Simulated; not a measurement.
ZrSe2 (CdI2 type)

```
ZrSe2
1.0
    3.78848     0.00000     0.00000
   -1.89424     3.28092     0.00000
    0.00000     0.00000     6.18158
Zr Se
1 2
Cartesian
  0.00000   0.00000   0.00000
  0.00000   2.18728   1.56849
  1.89424   1.09364   4.61309
```

The relaxed cell is deformed in two ways at once: its volume V is scaled, and at that volume it is stretched along z (the c axis of the conventional cell) so that c/a changes. Fractional atomic positions are held.

All values below come from r2SCAN+rVV10 (plane waves to 500 eV, PAW, scalar-relativistic). k mesh 10×10×6 (Γ-centred), Fermi-Dirac smearing 0.05 eV. Energies are smeared free energies. As the atoms are clamped, bonds stretch with the cell, which overstates energies and stresses. As the smearing reaches across the gap at some points, the response to shear is sensitive to the k mesh, so small differences along c/a are uncertain. ZrSe2 is run without spin polarisation. ZrSe2 was relaxed with its symmetry unable to fall. ΔE is measured from the relaxed starting cell.

Task: What ΔE (meV/atom) does the calculation give at all points of the grid V/V₀ = 0.960, 0.980, 1.000, 1.020, 1.040 by (c/a)/(c/a)₀ = 0.880, 0.940, 1.000, 1.060, 1.120?

Result: ΔE (meV/atom), with V/V₀ across and (c/a)/(c/a)₀ down:

```csv
(c/a)/(c/a)₀ \ V/V₀,0.960,0.980,1.000,1.020,1.040
0.880,62,56,55,60,70
0.940,23,15,14,17,26
1.000,12,3,0,3,10
1.060,26,17,13,15,22
1.120,66,56,52,54,61
```

(Under strain, the slope of the energy per volume gives the stress and its curvature an elastic modulus.)
